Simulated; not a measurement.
AlNi3:
```cif
data_AlNi3
_chemical_formula_sum 'Al1 Ni3'
_space_group_name_H-M_alt 'P 1'
_space_group_IT_number 1
_cell_length_a 3.51922
_cell_length_b 3.51922
_cell_length_c 3.51922
_cell_angle_alpha 90.000
_cell_angle_beta 90.000
_cell_angle_gamma 90.000
loop_
_space_group_symop_operation_xyz
  'x, y, z'
loop_
_atom_site_label
_atom_site_type_symbol
_atom_site_fract_x
_atom_site_fract_y
_atom_site_fract_z
_atom_site_occupancy
Al1 Al 0.00000 0.00000 0.00000 1
Ni1 Ni 0.00000 0.50000 0.50000 1
Ni2 Ni 0.50000 0.00000 0.50000 1
Ni3 Ni 0.50000 0.50000 0.00000 1
```
The run is spin-polarised; directions of the spins, atom by atom: 0 0 0 0.

Relaxed with PBEsol.

Question: Which orbitals make up the states near the Fermi level at the PBEsol level (PAW)?

Answer: Within 0.5 eV of the Fermi level: Ni 3d 86 %. Projections are on Löwdin-orthogonalised atomic valence shells; empty p or d shells of many metals are not among them.

Question: Tabulate the density of states.

Answer: States/eV per cell of 4 atoms, in 0.25 eV bins, energy from the Fermi level.

```tsv
E (eV)	total	Ni 3d	Al 3p	Ni 4s
-7.85	0.58	0.03	0.11	0.23
-7.60	0.66	0.04	0.12	0.25
-7.35	0.63	0.05	0.13	0.21
-7.10	0.60	0.06	0.13	0.18
-6.85	0.60	0.07	0.14	0.16
-6.60	0.71	0.10	0.19	0.18
-6.35	0.80	0.14	0.22	0.19
-6.10	0.92	0.21	0.24	0.19
-5.85	1.08	0.35	0.24	0.19
-5.60	0.68	0.14	0.25	0.21
-5.35	0.90	0.22	0.32	0.25
-5.10	1.31	0.40	0.45	0.32
-4.85	1.73	0.70	0.48	0.36
-4.60	1.84	0.91	0.42	0.31
-4.35	2.55	1.53	0.45	0.34
-4.10	2.32	1.49	0.42	0.27
-3.85	2.70	2.04	0.29	0.26
-3.60	2.78	2.18	0.20	0.32
-3.35	7.73	6.41	0.49	0.64
-3.10	8.06	7.01	0.71	0.18
-2.85	6.61	5.84	0.46	0.14
-2.60	7.37	6.44	0.57	0.14
-2.35	6.55	5.86	0.37	0.12
-2.10	7.35	6.83	0.20	0.10
-1.85	6.90	6.41	0.19	0.08
-1.60	4.68	4.31	0.15	0.08
-1.35	7.48	7.14	0.10	0.10
-1.10	13.07	12.59	0.11	0.21
-0.85	11.30	10.73	0.12	0.27
-0.60	8.21	7.57	0.13	0.19
-0.35	6.91	6.13	0.12	0.20
-0.10	3.88	3.36	0.10	0.13
0.15	2.96	2.53	0.11	0.08
0.40	1.09	0.72	0.17	0.04
0.65	0.69	0.39	0.21	0.02
0.90	1.10	0.69	0.30	0.07
1.15	1.79	1.02	0.53	0.14
1.40	1.94	0.98	0.62	0.18
1.65	1.51	0.66	0.53	0.15
1.90	1.30	0.50	0.49	0.14
2.15	1.16	0.39	0.46	0.13
2.40	1.04	0.32	0.43	0.12
2.65	0.94	0.26	0.40	0.11
2.90	0.84	0.21	0.36	0.10
3.15	0.75	0.17	0.33	0.08
3.40	0.65	0.13	0.29	0.07
3.65	0.58	0.11	0.25	0.06
3.90	0.61	0.12	0.22	0.07
4.15	0.83	0.17	0.19	0.18
4.40	1.15	0.23	0.18	0.41
4.65	1.36	0.24	0.23	0.53
```

Space group Pm-3m (Cu3Au type). The cell was relaxed with PBEsol under the symmetry of its start. Magnetic state: ferromagnetic, the only order run, not a proven ground state.

Potentials: the earlier of the program's two PAW sets. The files were generated under PBE; for other functionals the program regenerates the frozen cores, and for LDA and PBEsol the local potential too.
